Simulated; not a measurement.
InBi in Fm-3m

```cif
data_Bi4In4
_chemical_formula_sum 'In4 Bi4'
_space_group_name_H-M_alt 'Fm-3m'
_space_group_IT_number 225
_space_group_name_Hall '-F 4 2 3'
_cell_length_a 6.32661
_cell_length_b 6.32661
_cell_length_c 6.32661
_cell_angle_alpha 90.000
_cell_angle_beta 90.000
_cell_angle_gamma 90.000
loop_
_atom_site_label
_atom_site_type_symbol
_atom_site_symmetry_multiplicity
_atom_site_Wyckoff_symbol
_atom_site_fract_x
_atom_site_fract_y
_atom_site_fract_z
_atom_site_occupancy
In1 In 4 a 0.00000 0.00000 0.00000 1
Bi1 Bi 4 b 0.50000 0.50000 0.50000 1
```

Task: How many optical modes are there at Γ, of which symmetry, and which show in IR and Raman spectra?

Result: Point group m-3m, 2 atoms in the primitive cell, 6 modes. Γ = 2T1u. Acoustic: T1u. IR active: T1u. Raman active: none. Silent: none. (Labels as in phonopy's character tables, standard setting.)

Cell and atoms are relaxed ones (PBE, not spin-polarised, no dispersion term). These elements were put into this structure type; it need not be a real phase. Analysis: spglib and pymatgen, 0.01 Å.
